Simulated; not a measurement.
BaGaSiH in space group P3m1 (No. 156; Ba on 1a, Ga on 1c, Si on 1b, H on 1c), DFT-r²SCAN with PAW potentials. The conduction-band minimum lies at M, with 3 equivalent valleys. Second derivatives d²E/dk² of the lowest band at one valley (eV·Å²), along Cartesian directions:

```
direction  d²E/dk²
---------  -------
[100]        40.15
[010]        13.79
[001]        4.809
[110]        27.03
[101]        22.60
[011]        1.990
```

Problem. Find the principal effective masses, the density-of-states mass and the conductivity mass.

Solution. Off-diagonal terms follow from H_xy = H[110] − (H_xx + H_yy)/2, and m*/mₑ = 7.620 eV·Å² over each eigenvalue: 0.19, 0.43, 11. One valley's DOS mass (m₁m₂m₃)^(1/3) = 0.95, conductivity mass 3/(Σ 1/mᵢ) = 0.39 mₑ.

Problem. What effective density of states Nc follows at 300 K for parabolic valleys?

Solution. Nc = 2.509e19 × 3 × (0.95)^(3/2) ≈ 7.0e19 cm⁻³.

The workflow started from a Materials Project entry (that database holds measured and hypothetical structures alike); the Crystallography Open Database files this formula in space group No. 156, but the cells were not matched. Its standing as an ambient phase is unchecked. The r²SCAN relaxation kept the symmetry of its start; whether a distortion lowers the energy is not shown. Scalar-relativistic: spin–orbit coupling is off unless named, which matters more the heavier the elements.

Potentials: the later of the program's two PAW sets.

Edges and masses are those of Kohn–Sham bands, whose gap is no quasiparticle gap.
